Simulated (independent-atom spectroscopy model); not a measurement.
# X-ray fluorescence of LiEu₂Si₃

Material: LiEu₂Si₃, density 5.013 g/cm³ (from a DFT-relaxed cell). Calculated with the Sherman equation for a thick sample under monochromatic light: primary fluorescence only, ideal detector. Only a fixed set of main lines is modelled (Kα, Kβ; from Sc Lℓ, Lη, Lα, Lβ1-4,6,15, Lγ1-3; from Gd Mα and Mβ, which are rough), and Siegbahn partners within 80 eV are merged at their weighted mean. Lines under 1 keV or 0.3 % are left out.

Input settings:

```yaml
task: "xrf"
elements: ["Li", "Eu", "Si"]
counts: [1, 2, 3]
density: 5.013   # g/cm^3
photon_energy: 17.479   # keV
incidence_angle: 30   # deg
take_off_angle: 60   # deg
```

Conditions: 17.479 keV photons, incidence 30°, take-off 60° from the surface.

| energy (keV) | assignment | relative intensity | depth (μm) |
| --- | --- | --- | --- |
| 5.177 | Eu Lℓ | 3.2 | 4.5 |
| 5.817 | Eu Lη | 1.6 | 5.7 |
| 5.843 | Eu Lα1,2 | 100.0 | 5.7 |
| 6.438 | Eu Lβ4 | 12.8 | 6.8 |
| 6.457 | Eu Lβ1 | 72.9 | 6.9 |
| 6.571 | Eu Lβ3 | 19.1 | 7.1 |
| 6.617 | Eu Lβ6 | 1.2 | 7.2 |
| 6.844 | Eu Lβ2,15 | 22.1 | 7.6 |
| 7.484 | Eu Lγ1 | 8.6 | 4.7 |
| 7.784 | Eu Lγ2,3 | 4.5 | 4.1 |

The depth is the 1/e sampling depth of each line in this geometry.

No peak is listed for Li, Si: its lines are not excited, lie outside the range or fall under the cut.
